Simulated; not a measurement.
BiClO:
Space group P4/nmm, origin choice 1 (No. 129); a = b = 3.9092 Å, c = 8.1686 Å, α = β = γ = 90.00°

```tsv
atom	site	symmetry	x	y	z
Bi	2c	4mm	0.5000	0.0000	0.3435
Cl	2c	4mm	0.0000	0.5000	0.1728
O	2b	-4m2	0.5000	0.5000	0.5000
```

Relaxed at zero pressure with DFT-PBE with PAW potentials.

Q: The volume is raised by 6 % and shape and atoms relax at that volume. What pressure results, and how do the axes share the change?

A: -0.2 GPa; a -0.1 %, b -0.1 %, c 6.2 %; the energy rises by 1 meV/atom.

Q: The gap sampled on the k-mesh is 2.62 eV before. And after?

A: 2.68 eV.

Q: Give the new structure.

A: 
Space group P4/nmm, origin choice 1 (No. 129); a = b = 3.905 Å, c = 8.679 Å, α = β = γ = 90.00°

```json
[
 {"atom": "Bi", "site": "2c", "symmetry": "4mm", "x": "0.5000", "y": "0.0000", "z": "0.3525"},
 {"atom": "Cl", "site": "2c", "symmetry": "4mm", "x": "0.0000", "y": "0.5000", "z": "0.1903"},
 {"atom": "O", "site": "2b", "symmetry": "-4m2", "x": "0.5000", "y": "0.5000", "z": "0.5000"}
]
```

The phase is kept; no other phase was compared at this pressure.

The workflow started from an entry of the Crystallography Open Database (COD, 293 K). Its standing as an ambient phase is unchecked. The cell was relaxed with PBE under the symmetry of its start; whether a distortion lowers the energy is not shown. A crystal of weakly bound layers computed without a dispersion correction: the cell and the soft elastic constants depend strongly on that. Spin–orbit coupling is left out wherever it is not named.

Potentials: the later of the program's two PAW sets.
